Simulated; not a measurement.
Unnamed-code input:

Unnamed-code input:
```yaml
crystal:
  lattice:
    - [4.0845409524, 0.0, 0.0]
    - [0.0, 4.0845409524, 0.0]
    - [0.0, 0.0, 4.0845409524]
  atoms:
    - { symbol: Ga, position: [0.0, 0.0, 0.0] }
    - { symbol: Mo, position: [0.0, 0.5, 0.5] }
    - { symbol: Mo, position: [0.5, 0.0, 0.5] }
    - { symbol: Mo, position: [0.5, 0.5, 0.0] }
    - { symbol: N, position: [0.5, 0.5, 0.5] }
kpoints:
  mp_grid: { grid: [10, 10, 10] }
hamiltonian:
  xc: r2scan
  pseudopotentials: { paw: { folder: ./paw }, kind: paw }
scf:
  occupations: { method: gaussian, width: 0.05 }
relax:
  f_tol: 0.002
  max_steps: 60
  cell: { stress_tol: 0.015 }
output: { eigenvalues: true }
```

Output (shortened):

```
Relaxation: its limit of steps is 60 (relax.max_steps)
Pseudopotentials: kind: paw
Pseudopotential: Ga, paw, valence charge 13
Pseudopotential: Mo, paw, valence charge 14
Pseudopotential: N, paw, valence charge 5
Functional definition: r2SCAN
Crystal: 5 atoms, lattice volume = 68.144 Å³
Basis set: ecut = 500 eV, 1743 PW (Γ), exchange–correlation on 120×120×120 points (64 copies of the dense FFT grid, shifted against one another)
Bands: 36, of which v1, the nominal top of the filled ones, is band 30 counted from 1 (29 counted from 0)
Symmetry: 48 space group operations
Space group: Pm-3m (ITA 221), of the structure as read, at distance tolerance 4.1e-5 Å
k-points: 56 of 1000
PAW frozen core: Ga, regenerated for the run's functional
PAW frozen core: Mo, regenerated for the run's functional
PAW frozen core: N, regenerated for the run's functional
Initial density: superposition of atomic densities (chi_scale 0.1, normalization cell, long waves kept (reshape's long-wave potential 0.02 eV rms))
Initial wavefunctions: pseudopotential atomic-orbital guess
Eigensolver: davidson
Functional: x = r2scan, c = r2scan; τ floored in thin density (d = 2e-4 eV/Å³)
all-band conjugate gradients solve this SCF's bands
SCF 1 converged in 10 iterations: F = -19078.850627 eV  dr2 = 2.01e-8
relax step   1: F+E_penalty+E_count = -19078.85062683 eV  Δ(F+E_penalty+E_count) = +0.000e0 eV  max|allowed force component| = 0.0 eV/Å  Δτ_max = 0.0000 Å  P = +0.147 GPa  Ω = 68.144 Å³  (10 SCF iters, dr2 threshold 1.00e-7 eV, accepted)
density extrapolation: transplant  |δρ|_rms = 6.256e-2 e/Å³  SAD shift = 1.210e-3 e/Å³
Crystal: 5 atoms, lattice volume = 68.205 Å³
Initial density: handed on by an earlier stage of this run
Initial wavefunctions: those handed on with the density
SCF 2 converged in 4 iterations: F = -19078.850617 eV  dr2 = 3.72e-8
relax step   2: F+E_penalty+E_count = -19078.85061663 eV  Δ(F+E_penalty+E_count) = +1.019e-5 eV  max|allowed force component| = 0.0 eV/Å  Δτ_max = 0.0000 Å  P = -0.083 GPa  Ω = 68.205 Å³  energy of the carried Pulay correction = -2.238e-5 eV  (4 SCF iters, …
density extrapolation: transplant  |δρ|_rms = 6.254e-2 e/Å³  SAD shift = 4.376e-4 e/Å³
Crystal: 5 atoms, lattice volume = 68.183 Å³
SCF 3 converged in 3 iterations: F = -19078.850630 eV  dr2 = 8.25e-9
relax step   3: F+E_penalty+E_count = -19078.85063038 eV  Δ(F+E_penalty+E_count) = -1.375e-5 eV  max|allowed force component| = 0.0 eV/Å  Δτ_max = 0.0000 Å  P = +0.001 GPa  Ω = 68.183 Å³  energy of the carried Pulay correction = -1.428e-5 eV  (3 SCF iters, …
Crystal: 5 atoms, lattice volume = 68.183 Å³
Initial wavefunctions: pseudopotential atomic-orbital guess (no wavefunctions were taken with the density)
SCF 4 converged in 6 iterations: F = -19078.850650 eV  dr2 = 7.16e-13
relax step   4: F+E_penalty+E_count = -19078.85065027 eV  Δ(F+E_penalty+E_count) = -1.989e-5 eV  max|allowed force component| = 0.0 eV/Å  Δτ_max = 0.0000 Å  P = +0.000 GPa  Ω = 68.183 Å³  stress off target by 4.47e-4 GPa  SCF on the basis re-selected at this …
SCF converged after 6 iterations
Stability not checked: this state was not tested for a lower state beside it, because too few of the mixer's solves of this state at the end of the SCF gave a …
Free energy (F): -19078.850650 eV
Harris-Foulkes:  -19078.850650 eV  (|F-HF|=7.28e-12)
Internal energy: -19078.844506 eV  (E = F + TS)
E sigma→0 (E₀):  -19078.847578 eV
Entropy (-TS):   -0.006144 eV (-1.229 meV/atom)
Fermi energy:    18.462993 eV
--- Per-component energies (eV) ---
  E_band       = -212.008762
  E_kinetic    = 1509.045338
  E_local      = -3703.397751  (includes V_loc(G=0)·N_el)
  E_nonlocal   = 391.513749
  E_hartree    = 1670.215905
  E_xc         = -628.416361
  E_vxc        = -876.916955  (∫ρ·V_xc dr)
  E_paw        = -11823.073175  (= ΣΔE_a)
  E_vpaw       = -929.585093  (= ΣTr[D̂ρ^β])
  E_aug_tail   = 0.000105  (compensation charges beyond the density's cutoff)
  E_vtau       = 56.900028  (kinetic-family band-sum trace: ∫τ·v_τ [+ j·A + Jᵃ·Aᵃ] dr)
  E_ewald      = -6493.386082
  E_core_change = -1.346233  (= ΣΔE_core)
  E_smearing   = -0.006144  (= −TS)
  E_closure    =  0.000000  (closes the sum)
  Σ components = -19078.850650   (vs F -19078.850650, Δ=0.00e0)
--- Forces (eV/Å), atoms counted from 1 ---
  atom   1  Ga     0.00000000     0.00000000     0.00000000
  atom   2  Mo     0.00000000     0.00000000     0.00000000
  atom   3  Mo     0.00000000     0.00000000     0.00000000
  atom   4  Mo     0.00000000     0.00000000     0.00000000
  atom   5  N      0.00000000     0.00000000     0.00000000
  max |Σ_I F_I| component: 0.0 eV/Å
--- Stress (GPa, compression-positive) ---
        0.000447       0.000000       0.000000
        0.000000       0.000447       0.000000
        0.000000       0.000000       0.000447
  P = ⅓ Tr σ = 0.0004 GPa (0.004 kbar)
  The stress holds the Pulay correction. Without it, at fixed plane waves, as pw.x and ABINIT print it: P = -0.0586 GPa
  The stress includes an estimate of the error left by incomplete SCF convergence (largest component  0.0000 GPa …
--- Band table (eV; the first three rows and the last of 56) ---
  k-point 0: bands = ["-44.8279", "-44.6206", "-44.6206", "-18.6194", "-18.6194", "-18.6194", "-17.9292", "-17.9292", "-17.9292", "-17.7642", "-17.7642", "-17.7642", "-0.4596", "3.3136", "3.3136", "3.3163", "3.3163", "3.3163", "9.0317", "13.9602", "13.9602", …
  k-point 1: bands = ["-44.8235", "-44.6251", "-44.6205", "-18.6093", "-18.6093", "-18.6051", "-17.9329", "-17.9329", "-17.9308", "-17.7876", "-17.7716", "-17.7716", "-0.3775", "3.3154", "3.3167", "3.3172", "3.3184", "3.3184", "9.1315", "13.5368", "13.7001", …
  k-point 2: bands = ["-44.8106", "-44.6379", "-44.6204", "-18.5812", "-18.5812", "-18.5631", "-17.9452", "-17.9452", "-17.9351", "-17.8531", "-17.7899", "-17.7899", "-0.1537", "3.3178", "3.3202", "3.3238", "3.3238", "3.3268", "9.4176", "12.6097", "13.3847", …
  k-point 55: bands = ["-44.6881", "-44.6881", "-44.6881", "-19.2622", "-18.3520", "-18.3520", "-18.3520", "-17.8946", "-17.8946", "-17.6680", "-17.6680", "-17.6680", "2.5416", "3.3078", "3.3078", "3.3078", "3.3651", "3.3651", "9.4264", "9.4264", "9.4264", …
  band table: 36 of 36 bands, residual norms ≤ 1.0e-3 eV
--- Relaxed structure (3 steps of the walk, 3 accepted, 1 SCFs on fresh bases) ---
  F+E_penalty+E_count = -19078.85065027 eV   max|allowed force component| = 0.0 eV/Å   (the final SCF, on the basis selected at the relaxed cell)
to start a new deck from the relaxed geometry:
  cell:  # Å, volume = 68.1830 Å³
    - [4.085314078244498, 0.0, 0.0]
    - [0.0, 4.085314078244498, 0.0]
    - [0.0, 0.0, 4.085314078244498]
  atoms:
    - { symbol: Ga, position: [0.0, 0.0, 0.0] }
    - { symbol: Mo, position: [0.0, 0.5, 0.5] }
    - { symbol: Mo, position: [0.5, 0.0, 0.5] }
    - { symbol: Mo, position: [0.5, 0.5, 0.0] }
    - { symbol: N, position: [0.5, 0.5, 0.5] }
```

Cost: roughly 50 core-seconds on shared cores.

The start of the workflow was typed in or built on a structure type; neither database checked (COD, Materials Project) lists it. Whether it is the stable phase at ambient conditions was not checked. The r²SCAN relaxation kept the symmetry of its start; whether a distortion lowers the energy is not shown. No spin polarisation was allowed. Scalar-relativistic: spin–orbit coupling is off unless named, which matters more the heavier the elements.

Potentials: the earlier of the program's two PAW sets. The files were generated under PBE; for other functionals the program regenerates the frozen cores, and for LDA and PBEsol the local potential too.

The unnamed code is a plane-wave DFT program.
